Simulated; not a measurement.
Simulated. Plane-wave DFT: natural occupations of the f shells on orthogonalised atomic orbitals at the end of the run, rising, by spin; atoms or cell relaxed as the task says.

```
cell
1.0
     7.5771    0.0000    0.0000
     0.0000    4.5209    0.0000
     0.0000    0.0000    8.8152
Eu Cd Au
4 4 4
Direct
  0.0365 0.2500 0.6834
  0.4635 0.7500 0.1834
  0.5365 0.2500 0.8166
  0.9635 0.7500 0.3166
  0.1453 0.2500 0.0620
  0.3547 0.7500 0.5620
  0.6453 0.2500 0.4380
  0.8547 0.7500 0.9380
  0.2611 0.2500 0.3750
  0.2389 0.7500 0.8750
  0.7611 0.2500 0.1250
  0.7389 0.7500 0.6250
```

Starting moments (μB): Eu number 1 7.45, Eu number 2 7.45, Eu number 3 7.45, Eu number 4 7.45; others 0.

cell charge: 0 e
spin: collinear
scf start: atoms
lower state search: off
functional: PBE
wave cutoff: 420 eV
k mesh: 4, 8, 4
k shift: 0, 0, 0 mesh steps
gaussian smearing: 0.05 eV
task: relax cell and atoms

Problem. How are the f shells occupied at the end?

Solution. 

```csv
shell atom,shell element,shell spin,shell occupation 1 (e),shell occupation 2 (e),shell occupation 3 (e),shell occupation 4 (e),shell occupation 5 (e),shell occupation 6 (e),shell occupation 7 (e)
1,Eu,up,0.96,0.97,0.97,0.98,0.98,0.98,0.98
1,Eu,down,0,0,0,0,0,0.01,0.01
2,Eu,up,0.96,0.97,0.97,0.98,0.98,0.98,0.98
2,Eu,down,0,0,0,0,0,0.01,0.01
3,Eu,up,0.96,0.97,0.97,0.98,0.98,0.98,0.98
3,Eu,down,0,0,0,0,0,0.01,0.01
4,Eu,up,0.96,0.97,0.97,0.98,0.98,0.98,0.98
4,Eu,down,0,0,0,0,0,0.01,0.01
```

Caveats: 4f shell without a U, which puts 4f levels too near the Fermi level; occupations loosely converged; open f or d shells may hold a state above the lowest.

Cost: the PBE cell relaxation behind this (12 atoms in its input) needed 6.3 min on 8 threads of Arm Neoverse V1, with a peak memory of 3.5 GiB. Command: `dft run input.yaml --threads 8 --pin off --max-ram 14336MiB --backend cpu --events-out ev --progress --plain --runs-dir out`. The host was shared, so the time is rough. The program was a development build.
